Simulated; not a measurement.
## Property card for two-dimensional VGeN₄Si

VGeN₄Si:
```
CELL_PARAMETERS angstrom
      2.94267     0.00000     0.00000
     -1.47133     2.54842     0.00000
      0.00000     0.00000    41.00000
ATOMIC_POSITIONS crystal
  N  0.66667 0.33333 0.41332
  Si 0.00000 0.00000 0.42556
  N  0.00000 0.00000 0.46833
  V  0.33333 0.66667 0.49658
  N  0.00000 0.00000 0.52450
  Ge 0.00000 0.00000 0.57030
  N  0.66667 0.33333 0.58668
```
The run is spin-polarised; directions of the spins, atom by atom: 0 0 0 ↑ 0 0 0.
The layer is periodic in x and y and isolated along z.

Method: PBE in a plane-wave PAW code. Lattice and atoms are relaxed at this level; other levels are named.

**Structure**

| Property | Result |
|---|---|
| In-plane lattice | a = 2.943 Å |
| Distance between the outermost nuclei | 7.11 Å |

**Electronic structure**

| Item | Value |
|---|---|
| Electronic character | metallic |
| Work function | 5.89 from the upper, 5.35 eV from the lower vacuum level |
| Step of the vacuum level across the layer | 0.54 eV |

**Magnetism**

| Property | Value |
|---|---|
| Magnetic order | ferromagnetic |
| Net moment | 0.14 μB per atom |

Space group P3m1 (Janus MA2Z4-type). The layer was typed in or built on a layer type; whether it exists free-standing was not checked. Symmetry was held in the PBE relaxation; its stability against distortions is not shown here. Spin order of the final state: ferromagnetic, chosen from 2 collinear starts compared on coarse meshes (ties went to the first, and starts can fall back to one state), not a proven ground state. No Hubbard U is applied.

Potentials: the later of the program's two PAW sets.
